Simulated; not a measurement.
Calculated Br-79 NMR of the central transition for ScH11Br2O6

Cell: a computed structure from the Materials Project (it need not be an observed phase), taken as it stands.

Space group P-1 (No. 2); a = 7.6060, b = 8.4990, c = 8.7852 Å, α = 96.33°, β = 114.97°, γ = 101.31°.

| site | Wyckoff | site symmetry | x | y | z |
| --- | --- | --- | --- | --- | --- |
| Sc | 2i | 1 | 0.1209 | 0.1590 | 0.6734 |
| H3 | 2i | 1 | 0.9410 | 0.1734 | 0.3303 |
| H5 | 2i | 1 | 0.9175 | 0.1544 | 0.8850 |
| H7 | 2i | 1 | 0.8546 | 0.9696 | 0.7811 |
| H9 | 2i | 1 | 0.5331 | 0.1629 | 0.8932 |
| H11 | 2i | 1 | 0.4136 | 0.9808 | 0.7797 |
| H13 | 2i | 1 | 0.3956 | 0.4517 | 0.6665 |
| H15 | 2i | 1 | 0.3604 | 0.3091 | 0.5157 |
| H17 | 2i | 1 | 0.8030 | 0.3177 | 0.5270 |
| H19 | 2i | 1 | 0.9660 | 0.4410 | 0.7062 |
| H21 | 2i | 1 | 0.3374 | 0.3156 | 0.0296 |
| H23 | 2i | 1 | 0.2576 | 0.4566 | 0.9372 |
| Br25 | 2i | 1 | 0.1442 | 0.6893 | 0.9189 |
| Br27 | 2i | 1 | 0.5335 | 0.7467 | 0.6941 |
| O29 | 2i | 1 | 0.9649 | 0.0971 | 0.4086 |
| O31 | 2i | 1 | 0.9490 | 0.0786 | 0.8120 |
| O33 | 2i | 1 | 0.3971 | 0.0878 | 0.8172 |
| O35 | 2i | 1 | 0.3288 | 0.3347 | 0.6124 |
| O37 | 2i | 1 | 0.9381 | 0.3386 | 0.6250 |
| O39 | 2i | 1 | 0.2874 | 0.3498 | 0.9183 |

One atom of each set is listed.

The numbers come from a DFT calculation (r2SCAN, plane waves and PAW, scalar-relativistic, 500 eV cutoff, Γ-centred 3×3×3 k-points, Fermi–Dirac smearing 0.02 eV).

Br-79 has I = 3/2 and Q = 308.7 mb (Pyykkö 2018); at 16.4 T its Larmor frequency is ν₀ = 175.5 MHz. Only the quadrupole interaction is simulated: positions count from each site's isotropic chemical shift, and shift anisotropy, dipolar and J coupling are left out.

(1) What does the Br-79 spectrum (static powder) show for each site?

Results:

(1) 

| site | first shell | C_Q (MHz) | η | P_Q (MHz) | δ_QIS (ppm) | breadth (kHz) |
| --- | --- | --- | --- | --- | --- | --- |
| Br25 | 5 H at 2.29–2.50 Å; also 5 O at 3.28–3.46 Å | -51.5 | 0.86 | 57.5 | -2686 | 3520 |
| Br27 | 6 H at 2.34–2.54 Å; also 6 O at 3.33–3.48 Å | -10.9 | 0.48 | 11.3 | -103 | 125 |

δ_QIS = −(ν_Q²/30ν₀²)[I(I+1) − 3/4](1 + η²/3) × 10⁶ ppm with ν_Q = 3|C_Q|/[2I(2I−1)]; it falls as 1/B₀² in ppm, and the breadth as 1/B₀ in kHz.

The largest force is 0.6 eV/Å, so the atoms aren't at the calculated equilibrium and relaxing them would move these values.

Run time: the run behind this (40 atoms in its input) took 2.2 min (wall time) on one thread of Intel Xeon Platinum 8488C (Sapphire Rapids). Command: `dft run input.yaml --threads 1 --pin off --max-ram 2560MiB --backend cpu --events-out ev --progress --plain --runs-dir out`. The host was shared, and the program was a development build.
